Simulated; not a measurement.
# How the vibrations of AlCu$_{3}$ change with volume

Method: DFT LDA, scalar-relativistic, plane waves, PAW. Settings: 420 eV plane-wave cutoff, Γ-centred 12×12×8 mesh, Fermi-Dirac smearing of 0.15 eV. No spin polarisation. Phonons by linear response, acoustic sum rule imposed.

Equilibrium structure at this level:
```cif
data_structure
_symmetry_space_group_name_H-M 'P6_3/mmc'
_symmetry_Int_Tables_number 194
_cell_length_a 5.0835
_cell_length_b 5.0835
_cell_length_c 4.1277
_cell_angle_alpha 90.000
_cell_angle_beta 90.000
_cell_angle_gamma 120.000
_cell_volume 92.37
loop_
_atom_site_label
_atom_site_type_symbol
_atom_site_symmetry_multiplicity
_atom_site_Wyckoff_symbol
_atom_site_fract_x
_atom_site_fract_y
_atom_site_fract_z
_atom_site_occupancy
Al1 Al 2 d 0.66667 0.33333 0.25000 1
Cu1 Cu 6 h 0.33033 0.16516 0.75000 1
```

In a metal, frequencies depend on the k mesh and the smearing, soft modes most.

Cells at 0.98 and 1.02 times the equilibrium volume were relaxed in shape and atoms as far as symmetry leaves them free; γ = −d ln ν / d ln V, modes matched by rank.

Q: Give the optical frequencies at Γ (cm⁻¹) at the three volumes and the mode Grüneisen parameters.

A:
```csv
0.98 V,V,1.02 V,γ,degeneracy
127,122,118,1.70,2
137,133,129,1.49,1
146,141,135,1.90,2
151,146,141,1.69,2
182,175,167,2.14,1
185,177,170,2.03,1
198,190,181,2.24,2
208,199,190,2.28,2
232,221,210,2.46,1
250,238,226,2.47,1
302,291,279,1.97,1
316,304,292,1.97,2
331,317,305,2.05,2
333,320,307,2.02,1
```

Q: What pressures hold the two strained cells, and what bulk modulus follows?

A: 3.54 GPa at 0.98 V and -3.16 GPa at 1.02 V, so B = −dP/d ln V ≈ 167 GPa.

Wall time of the runs, where recorded: LDA fixed-volume relaxation (2 runs, 8 atoms), 54 to 63 s each on 2 threads of virtual AMD Turin (Zen 5); LDA cell relaxation (8 atoms), 69 s on 2 threads of Intel Xeon Platinum 8259CL (Skylake/Cascade Lake); LDA phonon run (2 runs), 16 to 22 min each on 2 threads of virtual AMD Turin (Zen 5). Each time covers all that its run computed. The hosts were shared, and the program was a development build.
